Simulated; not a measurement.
ZrTa in space group Pmma (No. 51; Ta on 2e, Zr on 2f) at seven volumes, plane-wave PAW PBEsol, shape and atoms relaxed at each. One row is withheld.

| V (Å³/atom) | P (GPa) |
|---|---|
| 18.109 | 14.29 |
| 18.706 | ? |
| 19.303 | 4.17 |
| 19.900 | 0.00 |
| 20.497 | -3.63 |
| 21.094 | -6.69 |
| 21.691 | -9.25 |

Task: Fit the shown pressures and predict the withheld one.

Result: Third-order Birch–Murnaghan: P = (3/2)B₀(x^(7/2) − x^(5/2))[1 + (3/4)(B′ − 4)(x − 1)] with x = (V₀/V)^(2/3). Least squares on the six rows gives V₀ = 19.899 Å³/atom, B₀ = 127.1 GPa, B′ = 3.78. At V = 18.706, x = 1.0421 and P = 8.83 GPa. The run itself gave 8.92 GPa.

The start of the workflow was typed in or built on a structure type; neither database checked (COD, Materials Project) lists it. Its standing as an ambient phase is unchecked. The cell was relaxed with PBEsol under the symmetry of its start; whether a distortion lowers the energy is not shown. The run is not spin-polarised. Its formation energy is positive at this level, so the cell may be metastable or incomplete. Scalar-relativistic: spin–orbit coupling is off unless named, which matters more the heavier the elements.

Potentials: the earlier of the program's two PAW sets. The files were generated under PBE; for other functionals the program regenerates the frozen cores, and for LDA and PBEsol the local potential too.
